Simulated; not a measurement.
AlB₂:
```yaml
crystal:
  lattice:
    - [2.99547, 0.00000, 0.00000]
    - [-1.49773, 2.59415, 0.00000]
    - [0.00000, 0.00000, 3.26216]
  atoms:
    - { symbol: Al, position: [0.00000, 0.00000, 0.00000] }
    - { symbol: B, position: [0.66667, 0.33333, 0.50000] }
    - { symbol: B, position: [0.33333, 0.66667, 0.50000] }
```

Relaxed with r²SCAN.

### Question
Decompose the optical modes at the zone centre into irreducible representations, and say which are infrared and Raman allowed.

### Answer
Point group 6/mmm: Γ_opt = A2u + B1g + E1u + E2g. Infrared: A2u, E1u. Raman: E2g.

### Question
Assign frequencies (DFPT, r²SCAN (plane waves, PAW)).

### Answer
E1u 301, A2u 428, B1g 506, E2g 987 cm⁻¹.

Subscripts of B labels follow the axes of the standard setting.

Space group P6/mmm. Symmetry was held in the r²SCAN relaxation; of distortions, only those at the zone centre were tested. As this level gives no gap, phonon frequencies hold no LO–TO term and depend on the k-mesh and smearing (Fermi–Dirac, 0.1 eV here).

Potentials: the later of the program's two PAW sets.
